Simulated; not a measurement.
CdSe in space group P6_3mc (No. 186; Cd on 2a, Cd on 2b, Se on 2a, Se on 2b) under volume change, DFT-HSE06 with PAW potentials, shape and atoms relaxed at each volume.

```tsv
V (Å³/atom)	E − E(relaxed) (meV/atom)	P (GPa)	gap on the k-mesh (eV)
26.393	43.8	5.86	1.73
27.264	18.3	3.57	1.66
28.134	4.3	1.63	1.58
29.004	0.0	-0.01	1.50
29.874	3.9	-1.39	1.43
30.744	14.7	-2.57	1.35
31.614	31.4	-3.57	1.28
```

### Question
What does a third-order Birch–Murnaghan fit give for V₀, B₀ and B′?

### Answer
V₀ = 29.00 Å³/atom, B₀ = 50.2 GPa, B′ = 4.5.

### Question
How does the gap respond to pressure near equilibrium?

### Answer
dE_g/d ln V ≈ -2.5 eV, so dE_g/dP = −(dE_g/d ln V)/B₀ ≈ 50 meV/GPa (for the gap sampled on this mesh).

A made-up cell: these elements were put on the sites of a structure type. Its sites differ from those of the usual phase in this space group: another stacking or structure type. Symmetry was held in the HSE06 relaxation; its stability against distortions is not shown here. Scalar-relativistic: spin–orbit coupling is off unless named, which matters more the heavier the elements.

Potentials: the later of the program's two PAW sets.
